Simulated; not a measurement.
SnSe:
```
CELL_PARAMETERS angstrom
      0.00000     3.02836     3.02836
      3.02836     0.00000     3.02836
      3.02836     3.02836     0.00000
ATOMIC_POSITIONS crystal
  Sn 0.00000 0.00000 0.00000
  Se 0.50000 0.50000 0.50000
```

This is the PBE-relaxed structure.

Problem. All from the unnamed program at the PBE level (PAW), unless another level is named. Predict the gap with spin–orbit coupling.

Solution. about 0.27 eV on the mesh and path.

Problem. And the formation energy from the elements (no fitted shifts)?

Solution. -433 meV/atom.

Problem. And the Z2 indices of the occupied bands with spin–orbit coupling?

Solution. 0;(000).

Space group Fm-3m (rock salt). The workflow started from a Materials Project entry (that database holds measured and hypothetical structures alike); the Crystallography Open Database files this formula in space group No. 225, but the cells were not matched. It is not the phase usual at ambient conditions (space group No. 62). Symmetry was held in the PBE relaxation; phonons on a q-mesh show weakly imaginary modes. The references are the lowest solids computed at this level, not always the standard phases. Spin–orbit coupling is left out wherever it is not named.

Potentials: the later of the program's two PAW sets.
